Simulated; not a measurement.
TiO2 (anatase, I4_1/amd) under volume change, DFT-r²SCAN with PAW potentials, shape and atoms relaxed at each volume.

```json
[
 {"V (Å³/atom)": "10.380", "E − E(relaxed) (meV/atom)": "60.3", "P (GPa)": "19.74", "gap on the k-mesh (eV)": "2.39"},
 {"V (Å³/atom)": "10.722", "E − E(relaxed) (meV/atom)": "26.0", "P (GPa)": "12.55", "gap on the k-mesh (eV)": "2.48"},
 {"V (Å³/atom)": "11.064", "E − E(relaxed) (meV/atom)": "6.3", "P (GPa)": "5.98", "gap on the k-mesh (eV)": "2.53"},
 {"V (Å³/atom)": "11.406", "E − E(relaxed) (meV/atom)": "0.0", "P (GPa)": "-0.02", "gap on the k-mesh (eV)": "2.55"},
 {"V (Å³/atom)": "11.748", "E − E(relaxed) (meV/atom)": "5.9", "P (GPa)": "-5.41", "gap on the k-mesh (eV)": "2.55"},
 {"V (Å³/atom)": "12.091", "E − E(relaxed) (meV/atom)": "22.7", "P (GPa)": "-10.21", "gap on the k-mesh (eV)": "2.53"},
 {"V (Å³/atom)": "12.433", "E − E(relaxed) (meV/atom)": "49.1", "P (GPa)": "-14.41", "gap on the k-mesh (eV)": "2.50"}
]
```

Question: What does a third-order Birch–Murnaghan fit give for V₀, B₀ and B′?

Answer: V₀ = 11.41 Å³/atom, B₀ = 188 GPa, B′ = 2.5.

Symmetry was held in the r²SCAN relaxation. No spin polarisation was allowed.

Potentials: the earlier of the program's two PAW sets. The files were generated under PBE; for other functionals the program regenerates the frozen cores, and for LDA and PBEsol the local potential too.
